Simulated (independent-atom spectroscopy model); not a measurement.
Model calculation of the refractive index n = 1 − δ + i β from Henke atomic scattering factors, independent atoms; the tables cover 30 eV to 30 keV.

The intended calculation: Ba₂VSi₂O₈, density 4.443 g/cm³, photon energy 1253.6 eV.

**Question.** This was typed. What does the program do?

```yaml
formula: Ba2VSi2O8
density: -4.443   # g/cm3
photon_energy: 1253.6   # eV
```

**Answer.** It refuses the input: density must be positive. The density has a minus sign. The sound input gives δ = 4.474e-04 and β = 1.576e-04.
